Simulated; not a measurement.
## VO₂: computed property card

VO2:
```yaml
crystal:
  lattice:
    - [4.58380, 0.00000, 0.00000]
    - [0.00000, 4.58380, 0.00000]
    - [0.00000, 0.00000, 2.83810]
  atoms:
    - { symbol: O, position: [0.30005, 0.30005, 0.00000] }
    - { symbol: O, position: [0.19995, 0.80005, 0.50000] }
    - { symbol: O, position: [0.69995, 0.69995, 0.00000] }
    - { symbol: O, position: [0.80005, 0.19995, 0.50000] }
    - { symbol: V, position: [0.00000, 0.00000, 0.00000] }
    - { symbol: V, position: [0.50000, 0.50000, 0.50000] }
```
The run is spin-polarised; directions of the spins, atom by atom: 0 0 0 0 ↑ ↑.

Space group P4_2/mnm (No. 136), rutile; conventional cell a = 4.584 Å, b = 4.584 Å, c = 2.838 Å, α = 90.00°, β = 90.00°, γ = 90.00°.

Method: DFT-PBE with PAW potentials. Geometry: relaxed at this level of theory. Other levels are named where they apply.

**Cell and energy**

- Volume per atom = 9.94 Å³
- Density = 4.62 g/cm³
- Formation energy from the elements (no fitted shifts) = -2.33 eV/atom

**Electronic structure**

- Electronic character = metallic (no gap)
- Density of states at the Fermi level = 0.50 states/eV per atom (mean over ±0.08 eV)

**Magnetism**

- Magnetic order: ferromagnetic
- Net moment: 0.33 μB per atom

**Mechanics**

- Bulk modulus (Birch–Murnaghan fit) = 220 GPa
- Pressure derivative B′ = 5.5
- Mechanical stability = stable (all eigenvalues of C positive)
- Hill bulk and shear moduli = 224 and 115 GPa
- Young's modulus = 295 GPa
- Poisson's ratio = 0.28
- Debye temperature from the elastic constants = 771 K

**Charges**

- Bader charges = O -1.05, V +2.11 e

This is a known high-temperature phase of the composition, computed here at zero pressure and temperature. Symmetry was held in the PBE relaxation; its stability against distortions is not shown here. Spin order of the final state: ferromagnetic, chosen from 5 collinear starts compared on coarse meshes (ties went to the first, and starts can fall back to one state), not a proven ground state. No Hubbard U is applied. The compound may be a true metal, but semilocal functionals without U, or a wrong spin order, can also close a gap. As this level gives no gap, shear constants depend on the k-mesh and smearing (Fermi–Dirac, 0.1 eV here). Point labels and valley counts follow the cell and symmetry of the run, lower than the named group. On the denser mesh and wider smearing of the elastic run this cell carries a stress of 0.4 GPa. The references are the lowest solids computed at this level, not always the standard phases (solids in place of the gases).

Potentials: the later of the program's two PAW sets.
